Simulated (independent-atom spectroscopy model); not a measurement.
Calculated thin-foil intensities (RBEB ionisation, xraylib yields and rates) for an ideal detector. Only a fixed set of main lines is modelled (Kα, Kβ; from Sc Lℓ, Lη, Lα, Lβ1-4,6,15, Lγ1-3; from Gd Mα and Mβ, which are rough), and Siegbahn partners within 80 eV are merged at their weighted mean. Lines under 0.5 % are left out. Conditions: 80 keV beam, spectrum up to 20 keV.

**Question.** Every element of the compound shows at least one peak. Which elements are present, and in what ratio?

| energy (keV) | relative intensity |
| --- | --- |
| 2.503 | 1.9 |
| 2.660 | 0.56 |
| 2.838 | 50.7 |
| 2.990 | 18.8 |
| 3.062 | 4.3 |
| 3.172 | 4.1 |
| 3.329 | 1.6 |
| 3.553 | 0.76 |
| 4.289 | 3.9 |
| 4.730 | 1.2 |
| 4.838 | 100.0 |
| 5.263 | 43.8 |
| 5.276 | 6.6 |
| 5.363 | 10.1 |
| 5.434 | 0.89 |
| 5.613 | 16.2 |
| 6.054 | 7.3 |
| 6.335 | 3.9 |

In this model the signal per atom, relative to the largest, is 1.00 for the peak at 2.838, 0.845 for the peak at 4.838.

**Answer.** Ce₇Pd₃. Assignments: 2.503 Pd Lℓ, 2.660 Pd Lη, 2.838 Pd Lα1,2, 2.990 Pd Lβ1, 3.062 Pd Lβ3,4, 3.172 Pd Lβ2,15, 3.329 Pd Lγ1, 3.553 Pd Lγ2,3, 4.289 Ce Lℓ, 4.730 Ce Lη, 4.838 Ce Lα1,2, 5.263 Ce Lβ1, 5.276 Ce Lβ4, 5.363 Ce Lβ3, 5.434 Ce Lβ6, 5.613 Ce Lβ2,15, 6.054 Ce Lγ1, 6.335 Ce Lγ2,3. Intensity over signal per atom gives Pd 50.7/1.00 ≈ 51, Ce 100.0/0.845 ≈ 120, in the ratio 3 : 7.
